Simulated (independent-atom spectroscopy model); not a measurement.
Calculated thin-foil intensities (RBEB ionisation, xraylib yields and rates) for an ideal detector. Only a fixed set of main lines is modelled (Kα, Kβ; from Sc Lℓ, Lη, Lα, Lβ1-4,6,15, Lγ1-3; from Gd Mα and Mβ, which are rough), and Siegbahn partners within 80 eV are merged at their weighted mean. Lines under 0.5 % are left out. Conditions: 200 keV beam, spectrum up to 20 keV.

Question: Which composition gives this spectrum?

```
energy (keV)  relative intensity
       2.307               100.0
       2.464                 6.2
       3.795                 1.5
       4.285                39.7
       4.620                17.7
       4.690                 7.0
       4.935                 6.0
       5.281                 2.8
       5.549                 1.6
```

In this model the signal per atom, relative to the largest, is 1.00 for the peak at 2.307, 0.993 for the peak at 4.285.

A. Cs₂S₃
B. Cs₂S₅
C. Cs₂S₇
D. CsS

Answer: B. Assignments: 2.307 S Kα1,2, 2.464 S Kβ1,3, 3.795 Cs Lℓ, 4.285 Cs Lα1,2, 4.620 Cs Lβ1, 4.690 Cs Lβ3,4, 4.935 Cs Lβ2,15, 5.281 Cs Lγ1, 5.549 Cs Lγ2,3. Intensity over signal per atom gives S 100.0/1.00 ≈ 100, Cs 39.7/0.993 ≈ 40, in the ratio 5 : 2.
